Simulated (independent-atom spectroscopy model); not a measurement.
Simulated: specular X-ray reflectivity by Parratt recursion with Névot-Croce roughness and Henke factors; no beam divergence or background; θ is the grazing angle of incidence, not 2θ. Photon energy 17479.3 eV (λ = 0.7093 Å).

Q: A film of BN lies on SiC (density 3.21 g/cm³, roughness 0.64 nm). What thickness, density and surface roughness give this curve?

(θ (°), log₁₀ R): (0.090, 0.00), (0.130, -1.55), (0.170, -1.90), (0.210, -2.11), (0.250, -2.68), (0.290, -3.97), (0.330, -3.96), (0.370, -3.54), (0.410, -3.69), (0.450, -4.24), (0.490, -5.81), (0.530, -4.95), (0.570, -4.68), (0.610, -4.88), (0.650, -5.48), (0.690, -6.46), (0.730, -5.89), (0.770, -5.76), (0.810, -6.01), (0.850, -6.58), (0.890, -7.08), (0.930, -6.86), (0.970, -6.86), (1.010, -7.14), (1.050, -7.62), (1.090, -7.90), (1.130, -7.90), (1.170, -8.01), (1.210, -8.30), (1.250, -8.67), (1.290, -8.90)

A: The curve was made with thickness 10.4 nm, density 1.8 g/cm³ and roughness 0.84 nm. In a fit the fringe spacing fixes the thickness, the fringe contrast the density (the film is lighter than the substrate, whose critical angle can dominate), and the decay at high angle the roughness. Three successive clear minima on this grid, from 0.49° to 0.89°, give λ/(2Δsin θ) ≈ 10 nm without a refraction correction.
